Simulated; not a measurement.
**Question.** ZnNi (CsCl type, Pm-3m) is relaxed with DFT-PBEsol with PAW potentials. What lattice parameters of the conventional cell result?

**Answer.** a = 2.842 Å.

The first step of the workflow began from a Materials Project structure, measured or hypothetical; the Crystallography Open Database files this formula in space group No. 221, but the cells were not matched. Whether it is the stable phase at ambient conditions was not checked. The PBEsol relaxation kept the symmetry of its start. At this level the phase is mechanically unstable. No spin polarisation was allowed.

Potentials: the later of the program's two PAW sets.
